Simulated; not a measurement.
LaScHO2:
```xyz
5
Lattice="4.1365 0.0000 0.0000 0.0000 4.1365 0.0000 0.0000 0.0000 3.7453" Properties=species:S:1:pos:R:3 pbc="T T T"
La     2.0682     2.0682     1.8726
Sc     0.0000     0.0000     0.0000
O      2.0682     0.0000     0.0000
O      0.0000     2.0682     0.0000
H      0.0000     0.0000     1.8726
```

Relaxed with r²SCAN.

Task: Give the Bader charges and basin volumes of the independent atoms, the unnamed program at the r²SCAN level (PAW).

Result: 

```
atom  Bader charge (e)  Bader volume (Å³)
----  ----------------  -----------------
La1              +1.80               20.6
Sc2              +1.84                8.7
O3               -1.44               13.2
H5               -0.77                8.3
```

Space group P4/mmm. The start of the workflow was typed in or built on a structure type; neither database checked (COD, Materials Project) lists it. Its standing as an ambient phase is unchecked. The r²SCAN relaxation kept the symmetry of its start; its stability against distortions is not shown here. No spin polarisation was allowed. Spin–orbit coupling is left out wherever it is not named.

Potentials: the earlier of the program's two PAW sets. The files were generated under PBE; for other functionals the program regenerates the frozen cores, and for LDA and PBEsol the local potential too.
